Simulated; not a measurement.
Calculated with an electronic-structure code: CsSr2Fe2, settings compared

The input file (plane waves):

```yaml
crystal:
  lattice:
    - [0.0, 4.206486, 0.0]
    - [4.206486, 0.0, 0.0]
    - [2.103243, 2.103243, -7.661036]
  atoms:
    - { symbol: Cs, position: [0.0, 0.0, 0.0] }
    - { symbol: Fe, position: [0.75, 0.25, 0.5] }
    - { symbol: Fe, position: [0.25, 0.75, 0.5] }
    - { symbol: Sr, position: [0.37, 0.37, 0.26] }
    - { symbol: Sr, position: [0.63, 0.63, 0.74] }
  symmetry: { tolerance: 0.0003 }
kpoints:
  mp_grid: { grid: [5, 5, 5], shift: [0, 0, 0] }
magnetization:
  spin_polarized: false
scf:
  occupations: { method: cold, width: 0.0137 }
hamiltonian:
  pseudopotentials: { kind: paw }
  xc: pbe
basis:
  ecutwfc: 420
output:
  forces: true
  stress: true
  eigenvalues: true
```

The command:

```bash
dft run input.yaml --threads 1 --pin off --max-ram 2560MiB --backend cpu --events-out ev --progress --plain --runs-dir out
```

Origin of the cell: a known structure type with other elements, at an estimated volume, so it need not be a known compound.

Output of this run (shortened):

```
SCF iter   1: F=—  HF=-21713.045154 eV  Δρ=5.62e-3  dr2=2.01e-2
SCF iter   2: F=—  HF=-21713.050368 eV  S|Δr|=    0.00e0  Δρ=2.71e-3  dr2=5.14e-3  defer=33
SCF iter   3: F=—  HF=-21713.050461 eV  S|Δr|=    0.00e0  Δρ=9.48e-4  dr2=1.27e-3  defer=33
SCF iter   4: F=—  HF=-21713.050375 eV  S|Δr|=    0.00e0  Δρ=3.42e-4  dr2=2.00e-4  defer=33
SCF iter   5: F=—  HF=-21713.050360 eV  S|Δr|=    0.00e0  Δρ=2.11e-4  dr2=3.31e-5  defer=33
SCF iter   6: F=—  HF=-21713.050367 eV  S|Δr|=    0.00e0  Δρ=3.32e-5  dr2=1.50e-6  defer=33
SCF iter   7: F=—  HF=-21713.050367 eV  S|Δr|=    0.00e0  Δρ=8.62e-6  dr2=1.33e-7  defer=33
SCF iter   8: F=-21713.050367 eV  HF=-21713.050367 eV  S|Δr|=    0.00e0  Δρ=2.01e-6  dr2=1.21e-8
SCF 1 converged in 8 iterations: F = -21713.050367 eV  dr2 = 1.21e-8
SCF converged after 8 iterations
Stability not checked: this state was not tested for a lower state beside it, because cold or Methfessel-Paxton smearing, or corrected tetrahedra, fill the levels in a way that the test cannot read (fill_not_monotonic; […]
Free energy (F): -21713.050367 eV
Harris-Foulkes:  -21713.050367 eV  (|F-HF|=6.13e-9)
Internal energy: -21713.050417 eV  (E = F + TS)
E sigma→0 (E₀):  -21713.050384 eV
Entropy (-TS):   0.000050 eV (0.010 meV/atom)
Fermi energy:    10.046637 eV
--- Per-component energies (eV) ---
  E_band       = -834.859821
  E_kinetic    = 1344.930351
  E_local      = -9378.770600  (includes V_loc(G=0)·N_el)
  E_nonlocal   = 881.461175
  E_hartree    = 3891.421373
  E_xc         = -754.587396
  E_vxc        = -751.644392  (∫ρ·V_xc dr)
  E_paw        = -13196.068898  (= ΣΔE_a)
  E_vpaw       = -713.673642  (= ΣTr[D̂ρ^β])
  E_aug_tail   = 0.001818  (compensation charges beyond the density's cutoff)
  E_ewald      = -4501.438239
  E_smearing   = 0.000050  (= −TS)
  Σ components = -21713.050367   (vs F -21713.050367, Δ=0.00e0)
--- Forces (eV/Å), atoms counted from 1 ---
  atom   1  Cs    -0.000000     0.000000     0.000000
  atom   2  Fe     0.000000     0.000000    -0.000000
  atom   3  Fe     0.000000     0.000000    -0.000000
  atom   4  Sr     0.000000     0.000000    -0.290202
  atom   5  Sr     0.000000     0.000000     0.290202
  max |Σ_I F_I| component: 2.78e-16 eV/Å
--- Stress (GPa, compression-positive) ---
        0.991976       0.000000       0.000000
        0.000000       0.991976       0.000000
        0.000000       0.000000       5.892660
  P = ⅓ Tr σ = 2.6255 GPa (26.255 kbar)
```

The same input was run again with these changes:

1. `scf.eigensolver.kind` default → davidson; `basis.precision` default → f64; `basis.ecutrho_ratio` default → 4
2. `scf.convergence.dr2_threshold` default → 1.0e-05
3. `hamiltonian.pseudopotentials` { kind: paw } → { kind: paw, source: jth }
4. `magnetization` { spin_polarized: false } → default; `crystal.atoms[0].spin` default → 2.0; `scf.max_iter` default → 50; typed moments: Cs1 2

```
 run            end  SCF iterations  P (GPa)  max force component (eV/Å)  moment (μB)  ΔE(σ→0) (meV/atom)
base      converged               8     2.63                       0.290            –                   0
   1      converged               8     2.63                       0.290            –                0.00
   2      converged               6     2.62                       0.290            –                0.00
   3      converged              15     2.64                       0.299            –                   –
   4  input refused               0        –                           –            –                   –
```

Energies are compared only where functional, datasets, charge and starting cell are the same.

Caveats of the base run: no spin polarisation, so a magnetic state may lie lower; the k mesh is coarse if the cell is a metal.

Run 2: the SCF threshold is loose for forces.
Run 3: the cutoff lies below the datasets' advice.

The base run ran for 5.4 s on 1 thread of Arm Neoverse V2, with other jobs on the host, peak memory 0.41 GiB, from the program's own first density.
